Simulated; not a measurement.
Here is the system:

NiO:
```
CELL_PARAMETERS angstrom
      0.00000     2.59969     2.59969
      2.59969     0.00000     2.59969
      2.59969     2.59969     0.00000
ATOMIC_POSITIONS crystal
  Ni 0.00000 0.00000 0.00000
  O  0.25000 0.25000 0.25000
  Ni 0.50000 0.50000 0.50000
  O  0.75000 0.75000 0.75000
```
The run is spin-polarised.

This is the PBE-relaxed structure.

Q: All from PBE in a plane-wave PAW code, unless another level is named. Give the magnetic order.

A: antiferromagnetic.

Space group Pm-3m (CsCl type). A made-up cell: these elements were put on the sites of a structure type; neither database checked (COD, Materials Project) lists it. It is not the phase usual at ambient conditions (space group No. 225). The PBE relaxation kept the symmetry of its start, as lowered by the spin order; whether a distortion lowers the energy is not shown. Magnetic state: antiferromagnetic, chosen from 3 collinear starts compared on coarse meshes (ties went to the first, and starts can fall back to one state), not a proven ground state. No Hubbard U is applied.

Potentials: the later of the program's two PAW sets.
